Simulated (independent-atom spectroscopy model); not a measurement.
# X-ray reflectivity of Bi₂Se₃ / MoSe₂ / ZrO₂ / LiF / SiC

Calculated: specular X-ray reflectivity by Parratt recursion with Névot-Croce roughness and Henke factors; no beam divergence or background; θ is the grazing angle of incidence, not 2θ. Photon energy 8047.8 eV; layers from the top.

```tsv
layer	density (g/cm³)	thickness (nm)	roughness of its top (nm)
Bi₂Se₃	5.81	20	0.89
MoSe₂	6.48	51	0.54
ZrO₂	4.87	2.12	0.34
LiF	2.6	22.2	0.71
SiC	3.21	substrate	0.27
```

```csv
θ (°),log₁₀ R
0.06,-0.02
0.07,-0.02
0.08,-0.02
0.09,-0.02
0.1,-0.03
0.11,-0.03
0.12,-0.03
0.13,-0.04
0.14,-0.04
0.15,-0.04
0.16,-0.05
0.17,-0.05
0.18,-0.05
0.19,-0.06
0.2,-0.06
0.21,-0.07
0.22,-0.08
0.23,-0.08
0.24,-0.09
0.25,-0.10
0.26,-0.12
0.27,-0.13
0.28,-0.15
0.29,-0.18
0.3,-0.22
0.31,-0.30
0.32,-0.46
0.33,-0.86
0.34,-1.21
0.35,-0.90
0.36,-0.83
0.37,-0.84
0.38,-1.13
0.39,-1.02
0.4,-1.12
0.41,-1.56
0.42,-1.62
0.43,-1.53
0.44,-1.76
0.45,-2.21
```

The reflectivity stays below one half from 0.32° on. Away from its ends the grid shows 3 minima deeper than 0.02 in log₁₀ R, and log₁₀ R is -2.2 at 0.45°.
